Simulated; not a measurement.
## Li₆VO₅F, one structure, two calculations

Cell: a computed structure from the Materials Project (it need not be an observed phase).

```
CELL_PARAMETERS angstrom
5.55707 0.00000 0.00000
2.77202 4.88577 0.00000
0.01580 0.02995 10.72851
ATOMIC_POSITIONS crystal
Li 0.63912 0.32235 0.25685
Li 0.35321 0.32779 0.57147
Li 0.31953 0.32906 0.08852
Li 0.02504 0.70380 0.23850
Li 0.35374 0.98563 0.25310
Li 0.01459 0.38015 0.36422
Li 0.67794 0.95708 0.75905
Li 0.01285 0.33835 0.74999
Li 0.66451 0.65735 0.58896
Li 0.67710 0.66082 0.07164
Li 0.61847 0.39230 0.86383
Li 0.29211 0.72455 0.73914
V 0.00580 0.99767 0.99916
V 0.99829 0.99605 0.49956
O 0.99453 0.02085 0.33522
O 0.70850 0.99423 0.55736
O 0.28803 0.70428 0.55222
O 0.30299 0.34104 0.26650
O 0.99844 0.71046 0.05223
O 0.01114 0.29163 0.54719
O 0.65855 0.64130 0.76682
O 0.70378 0.29739 0.04718
O 0.30311 0.98628 0.05600
O 0.98205 0.02067 0.83485
F 0.35494 0.33600 0.76595
F 0.69403 0.64430 0.26629
```

Sites (sets of like atoms) are named by element and the number of their first atom in this list.

First run. All values are calculated (DFT, PBE, plane waves and PAW, scalar-relativistic, 420 eV cutoff, Γ-centred 4×4×2 k-points, Fermi–Dirac smearing 0.02 eV), not measured.

| site | atom | V_zz (10²¹ V/m²) | η |
| --- | --- | --- | --- |
| V13 | 13 | 2.71 | 0.68 |
| V14 | 14 | 2.77 | 0.58 |
| O15 | 15 | 2.11 | 0.69 |
| O16 | 16 | 1.56 | 0.78 |
| O17 | 17 | 1.62 | 0.98 |
| O18 | 18 | -1.14 | 0.58 |
| O19 | 19 | 1.64 | 0.99 |
| O20 | 20 | 2.25 | 0.61 |
| O21 | 21 | -1.10 | 0.62 |
| O22 | 22 | 2.16 | 0.58 |
| O23 | 23 | 1.64 | 0.55 |
| O24 | 24 | 2.13 | 0.58 |
| F25 | 25 | -1.96 | 0.70 |
| F26 | 26 | -1.84 | 0.80 |

Second run. The same atoms and settings, except that the functional is r2SCAN and the cutoff is 500 eV.

Problem. Given the first result, estimate the second.

Solution. 

```
site  atom   V_zz     η  change of V_zz
 V13    13   2.67  0.69           -0.04
 V14    14   2.72  0.58           -0.05
 O15    15   2.47  0.55           +0.36
 O16    16   1.88  0.72           +0.32
 O17    17   1.95  0.79           +0.33
 O18    18  -1.22  0.55           -0.08
 O19    19   1.96  0.90           +0.32
 O20    20   2.57  0.54           +0.32
 O21    21  -1.17  0.59           -0.07
 O22    22   2.48  0.47           +0.32
 O23    23   1.95  0.44           +0.31
 O24    24   2.49  0.46           +0.36
 F25    25  -1.93  0.68           +0.03
 F26    26  -1.81  0.79           +0.03
```

The largest change of V_zz is on O24, from 2.13 to 2.49. In per cent, |V_zz| changes by -2 on V, +6 to +20 on O, -2 to -1 on F (all sites that start above 0.5). Where |V_zz| stays above 0.1, η moves most on O17, from 0.98 to 0.79. The table leaves out 12 of the 26 sites, with |V_zz| up to 0.37; their tensors move by 0.01 at most along any direction. The statements above cover all sites.

With these PAW files V_zz is typically within 2 to 3 % of all-electron values, but misses above 10 % occur on Li.
For the first run: The largest force is 0.7 eV/Å, so the atoms aren't at the calculated equilibrium and relaxing them would move these values.
For the second run: At this cell the r2SCAN pressure is -6 GPa, so with r2SCAN the cell would shrink if it were relaxed. The entry's cell may itself be off. The largest force is 1.1 eV/Å, so the atoms aren't at the calculated equilibrium and relaxing them would move these values.

Of two timed runs behind this (inputs of 26 atoms), the shorter took 39 s of wall time and the longer 74 s, on one thread of Intel Xeon 6975P-C (Granite Rapids). Launch command: `dft run input.yaml --threads 1 --pin off --max-ram 2560MiB --backend cpu --events-out ev --progress --plain --runs-dir out`. The hosts were shared, and the program was a development build.
